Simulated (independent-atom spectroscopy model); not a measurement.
Simulated ion backscattering from a thin film (Rutherford cross sections with L'Ecuyer screening, mean atomic weights, no energy loss or resonances); ideal resolution, and atoms about as light as the ion give no peak. Conditions: 3 MeV ⁷Li ions, scattering angle 160°.

Q: Which composition gives this spectrum?

| energy (keV) | relative intensity |
| --- | --- |
| 1484 | 26.4 |
| 2385 | 24.0 |
| 2398 | 100.0 |

In this model the signal per atom, relative to the largest, is 0.132 for the peak at 1484, 0.961 for the peak at 2385, 1.00 for the peak at 2398.

A. K₈SnSb₄
B. KSnSb
C. K₃SnSb₃
D. K₁₀Sn₂Sb₅

A: A. Assignments: 1484 K, 2385 Sn, 2398 Sb. Intensity over signal per atom gives K 26.4/0.132 ≈ 200, Sn 24.0/0.961 ≈ 25, Sb 100.0/1.00 ≈ 100, in the ratio 8 : 1 : 4.
